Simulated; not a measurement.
Slab of fcc Li (211), 5 layers

The slab is cut from the fcc crystal, which needn't be the stable phase, as relaxed on PAW files (20.19 Å³/atom), with 20 Å of vacuum and a dipole correction:

```xyz
5
Lattice="7.4869 0.0000 0.0000 0.0000 3.0565 0.0000 0.0000 0.0000 23.5293" Properties=species:S:1:pos:R:3 pbc="T T T"
Li    1.2478    0.0000   10.0000
Li    6.2391    1.5282   10.8823
Li    3.7434    0.0000   11.7646
Li    1.2478    1.5282   12.6470
Li    6.2391    0.0000   13.5293
```

Computed with an electronic-structure code; functional PBE, scalar-relativistic. Settings: a Γ-centred 6×13×1 k mesh, Fermi–Dirac smearing of 0.1 eV, no spin polarisation. Methods: LAPW: all electrons, basis error target 1 meV/atom; PAW: frozen-core files, cutoff 420 eV.

The bulk energy comes from a cell in the slab's orientation on a 6×13×8 mesh. The surface energy is (E(slab) − N·E(bulk))/2A at zero smearing, the mean of both faces; thin slabs carry quantum-size effects.

The cell is 1×1, so reconstructions are forbidden, and in slabs of four or five layers the relaxations can be far larger than at a real surface.

**Question.** As cut, the LAPW slab lies 1.561 eV above 5 atoms of bulk. What surface energy is that?

**Answer.** Over two faces of 22.88 Å² it is 34.1 meV/Å², and times 16.02 J/m² per eV/Å² that gives γ = 0.547 J/m².

**Question.** What do relaxation and the other method give, and what work function comes out?

**Answer.** 

```tsv
method	γ as cut (J/m²)	γ relaxed (J/m²)	Φ as cut (eV)	Φ relaxed (eV)
LAPW	0.547	0.534	3.11	3.14
PAW	0.546	0.534	3.11	3.14
```

**Question.** How do the spacings between the planes relax?

**Answer.** From the bottom face up: d12 -8.4 % of 0.882 Å, d23 -2.6 % of 0.882 Å, d34 -2.6 % of 0.882 Å, d45 -8.4 % of 0.882 Å.

**Question.** What changes if the vacuum is set to 11 Å?

**Answer.** LAPW then gives: no gap, work function 3.12 eV; PAW: no gap, work function 3.13 eV. The program warns that the vacuum is too thin.

**Question.** What changes if the images along the normal are cut off in place of the dipole correction?

**Answer.** LAPW then gives: no gap, work function 3.14 eV; PAW: no gap, work function 3.14 eV.

**Question.** In the relaxed 1×1 cell, replace the outer, then the middle Li by Be, which changes a whole layer. What shift does this Z+1 picture give?

**Answer.** E(outer) − E(middle) = +0.22 eV by LAPW and +0.22 eV by PAW; a positive value puts the surface line at higher binding energy.

Time and hardware: 14 timed runs behind this (inputs of 5 to 6 atoms) took 5.8 to 36 s of wall time each (median 8.8 s), on 2 threads of Intel Xeon Platinum 8375C (Ice Lake). Launch command: `dft run input.yaml --threads 2 --pin off --max-ram 4096MiB --backend cpu --events-out ev --progress --plain --runs-dir out`. The hosts were shared with other jobs. The program was a development build.
